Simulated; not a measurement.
hypothetical GaAs (rock salt)

```
GaAs
1.0
    0.00000     2.66483     2.66483
    2.66483     0.00000     2.66483
    2.66483     2.66483     0.00000
As Ga
1 1
Direct
  0.00000   0.00000   0.00000
  0.50000   0.50000   0.50000
```

The slice is a {100} plane (indices of the conventional cell) through the point (0.000, 0.000, 0.000) (fractional), spanned by u = [100] and v = [0 1 -1] in vectors of this cell: u (3.77 Å) and v (3.77 Å, at 90° to u). It covers one period; positions are fractions (u, v).

All values below come from r2SCAN (plane waves to 500 eV, PAW, scalar-relativistic). k mesh 15×15×15. These are valence fields of a PAW run, semicore shells included where kept as valence: close to a nucleus they are smooth pseudo fields. GaAs was placed on the rocksalt prototype; in this space group it isn't among the measured cells at hand, so it is a hypothetical phase, unless it forms under other conditions; the measured ambient cells at hand have space group No. 216. GaAs was relaxed with its symmetry unable to fall.

Three fields on this plane, each scaled to ten steps between its own extremes (0 low, 9 high; the total valence density on a logarithmic scale, the potential cut 8 eV below its top; x marks points blanked near nuclei; v = 0 in the bottom row):

Map A
```
|xxxxxx742000247xxxxx|
|xxxxx97531113579xxxx|
|xxxxx97543234579xxxx|
|xxxx9876555556789xxx|
|xx9987777xxx7777899x|
|7777777xxxxxxx777777|
|445567xxxxxxxxx76554|
|223457xxxxxxxxx75432|
|00135xxxxxxxxxxx5310|
|00125xxxxxxxxxxx5210|
|00135xxxxxxxxxxx5310|
|223457xxxxxxxxx75432|
|445567xxxxxxxxx76554|
|7777777xxxxxxx777777|
|xx9987777xxx7777899x|
|xxxx9876555556789xxx|
|xxxxx97543234579xxxx|
|xxxxx97531113579xxxx|
|xxxxxx742000247xxxxx|
|xxxxxx742000247xxxxx|
```

Map B
```
|xxxxxx378999873xxxxx|
|xxxxx04788888740xxxx|
|xxxxx15677777651xxxx|
|xxxx0455433345540xxx|
|xx0144420xxx0244410x|
|3345540xxxxxxx045543|
|777652xxxxxxxxx25677|
|988740xxxxxxxxx04788|
|99873xxxxxxxxxxx3789|
|99873xxxxxxxxxxx3789|
|99873xxxxxxxxxxx3789|
|988740xxxxxxxxx04788|
|777652xxxxxxxxx25677|
|3345540xxxxxxx045543|
|xx0144420xxx0244410x|
|xxxx0455433345540xxx|
|xxxxx15677777651xxxx|
|xxxxx04788888740xxxx|
|xxxxxx378999873xxxxx|
|xxxxxx379999973xxxxx|
```

Map C
```
|xxxxxx863101368xxxxx|
|xxxxx98631113689xxxx|
|xxxxx98642224689xxxx|
|xxxx9985322235899xxx|
|xx9998632xxx2368999x|
|8888863xxxxxxx368888|
|666653xxxxxxxxx35666|
|333432xxxxxxxxx23433|
|01122xxxxxxxxxxx2211|
|00122xxxxxxxxxxx2210|
|01122xxxxxxxxxxx2211|
|333432xxxxxxxxx23433|
|666653xxxxxxxxx35666|
|8888863xxxxxxx368888|
|xx9998632xxx2368999x|
|xxxx9985322235899xxx|
|xxxxx98642224689xxxx|
|xxxxx98631113689xxxx|
|xxxxxx863101368xxxxx|
|xxxxxx863000368xxxxx|
```

Assign the maps to these fields: electron localisation function (ELF); valence electron density; electrostatic potential energy of an electron, from the cell's mean.

A is the valence electron density; B is the electrostatic potential energy of an electron, from the cell's mean; C is the electron localisation function (ELF).
